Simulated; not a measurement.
In the unnamed program at the r²SCAN+D4 level (PAW), BN in the hexagonal phase (P6_3/mmc; B on 4f, N on 4f) relaxes to a = 2.498 Å, c = 13.743 Å. B has 3 nearest neighbours from 1.44 Å (trigonal planar); N has 3 nearest neighbours from 1.44 Å (trigonal planar). Against the elements it lies at -1.38 eV/atom, with no fitted shifts.

The Kohn–Sham gap is 4.37 eV (indirect). The valence maximum lies on the K–Γ line, 5 % of the way from K and the conduction minimum at M (3 equivalent valleys). HSE06 on the same cell gives 5.12 eV. Electrons at the band edge weigh 0.24, 0.83, 2.5 mₑ (principal values). The hole mass is 0.63, 3.0, 5.1 mₑ (principal values).

The bulk modulus is 29.1 GPa. Perturbation theory gives ε∞ = 4.32 (xx = yy), 2.46 (zz). Born charges are B +2.04, N -2.04 e. The phonon dispersion is unstable, down to 34i cm⁻¹. Without the LO–TO term the highest mode at Γ lies at 1375 cm^-1. Bader charges are B +2.30, N -2.30 e.

A made-up cell: these elements were put on the sites of a structure type. Its sites differ from those of the usual phase in this space group: another stacking or structure type. The cell was relaxed with r²SCAN+D4 under the symmetry of its start; phonons show weakly imaginary modes. The volume moved by 56 % from the start of the relaxation. The references are the lowest solids computed at this level, not always the standard phases (solids in place of the gases).

Potentials: the later of the program's two PAW sets.
